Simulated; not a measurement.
TaS2:
Space group P6₃/mmc (No. 194); a = b = 3.3265 Å, c = 12.3164 Å, α = β = 90.00°, γ = 120.00°

| atom | site | symmetry | x | y | z |
|---|---|---|---|---|---|
| Ta | 2b | -6m2 | 0.0000 | 0.0000 | 0.2500 |
| S | 4f | 3m. | 0.3333 | 0.6667 | 0.1241 |

Relaxed at zero pressure with DFT-r²SCAN+D4 with PAW potentials.

Question: The volume is raised by 6 % and shape and atoms relax at that volume. What pressure results, and how do the axes share the change?

Answer: -1.2 GPa; a 0.4 %, b 0.4 %, c 5.1 %; the energy rises by 5 meV/atom.

Question: Give the new structure.

Answer: 
Space group P6₃/mmc (No. 194); a = b = 3.340 Å, c = 12.946 Å, α = β = 90.00°, γ = 120.00°

| atom | site | symmetry | x | y | z |
|---|---|---|---|---|---|
| Ta | 2b | -6m2 | 0.0000 | 0.0000 | 0.2500 |
| S | 4f | 3m. | 0.3333 | 0.6667 | 0.1303 |

The phase is kept; no other phase was compared at this pressure.

Space group P6_3/mmc. The first step of the workflow began from a Materials Project structure, measured or hypothetical; the Crystallography Open Database files this formula in space group No. 194, but the cells were not matched. It is not the phase usual at ambient conditions (space group No. 164). Symmetry was held in the r²SCAN+D4 relaxation; its stability against distortions is not shown here. No spin polarisation was allowed. Scalar-relativistic: spin–orbit coupling is off unless named, which matters more the heavier the elements.

Potentials: the later of the program's two PAW sets.
